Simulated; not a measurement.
K$_{2}$GeF$_{6}$ in space group P-3m1 (No. 164; K on 2d, Ge on 1a, F on 6i) under volume change, r²SCAN in a plane-wave PAW code, shape and atoms relaxed at each volume.

| V (Å³/atom) | E − E(relaxed) (meV/atom) | P (GPa) | gap on the k-mesh (eV) |
|---|---|---|---|
| 12.716 | 15.0 | 4.29 | 7.58 |
| 13.135 | 6.2 | 2.54 | 7.47 |
| 13.554 | 1.4 | 1.13 | 7.37 |
| 13.973 | 0.0 | 0.00 | 7.27 |
| 14.393 | 1.2 | -0.90 | 7.19 |
| 14.812 | 4.5 | -1.59 | 7.11 |
| 15.231 | 9.4 | -2.12 | 7.03 |

Q: What does a third-order Birch–Murnaghan fit give for V₀, B₀ and B′?

A: V₀ = 13.97 Å³/atom, B₀ = 33.2 GPa, B′ = 6.8.

Q: How does the gap respond to pressure near equilibrium?

A: dE_g/d ln V ≈ -3.0 eV, so dE_g/dP = −(dE_g/d ln V)/B₀ ≈ 90 meV/GPa (for the gap sampled on this mesh).

The first step of the workflow began from a Materials Project structure, measured or hypothetical; the Crystallography Open Database files this formula in space group No. 164, but the cells were not matched. Whether it is the stable phase at ambient conditions was not checked. The r²SCAN relaxation kept the symmetry of its start; its stability against distortions is not shown here. Spin–orbit coupling is left out wherever it is not named.

Potentials: the later of the program's two PAW sets.
